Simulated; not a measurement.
ZrSiO4 in space group I4_1/amd (No. 141; Zr on 4a, Si on 4b, O on 16h), the unnamed program at the r²SCAN level (PAW), all energies at zero smearing, with the estimated change up to a 700 eV cutoff added, with one set of potentials and settings (totals compare only within such a set). Cell of 12 atoms (2 Zr, 2 Si, 8 O): -14237.242 eV.

```
element                            reference phase  E (eV/atom)
-------  -----------------------------------------  -----------
Zr                   P6_3/mmc, 2 atoms in the cell   -4195.0547
Si                      Fd-3m, 2 atoms in the cell    -639.0665
O        C2/m, 4 atoms in the cell, spin-polarised    -566.0346
```

Formation energy per atom, worked out: (-14237.242 − 2×(-4195.0547) − 2×(-639.0665) − 8×(-566.0346))/12 = -3.394 eV/atom (-327 kJ per mol of atoms), at 0 K, without zero-point energy or fitted corrections.

The r²SCAN relaxation kept the symmetry of its start. The run is not spin-polarised. The references are the lowest solids computed at this level, not always the standard phases (solids in place of the gases).

Potentials: the earlier of the program's two PAW sets.
